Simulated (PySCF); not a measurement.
C2H5Zn+ (SMILES C[CH2][Zn+]): properties at several levels of theory

| quantity | value | level | conditions |
|---|---|---|---|
| highest occupied level | -12.70 eV | PBE/def2-TZVPD, PySCF | [1] |
| highest occupied level | -12.78 eV | r2SCAN/def2-TZVPD, PySCF | [1] |
| highest occupied level | -15.59 eV | ωB97X/def2-TZVPD, PySCF | [2] |
| mean static polarisability | 53.4 bohr³ | PBE/def2-TZVPD, PySCF | [1] |
| mean static polarisability | 54.6 bohr³ | r2SCAN/def2-TZVPD, PySCF | [1] |
| mean static polarisability | 54.2 bohr³ | ωB97X/def2-TZVPD, PySCF | [2] |
| orbital gap | 3.01 eV | PBE/def2-TZVPD, PySCF | [1] |
| orbital gap | 3.27 eV | r2SCAN/def2-TZVPD, PySCF | [1] |
| orbital gap | 8.63 eV | ωB97X/def2-TZVPD, PySCF | [2] |

[1] gas phase, geometry PBE0-D3(BJ)/def2-SVP. [2] gas phase, geometry B3LYP-D3(BJ)/def2-SVP.

Each value carries the errors of the level beside it; levels differ from row to row.
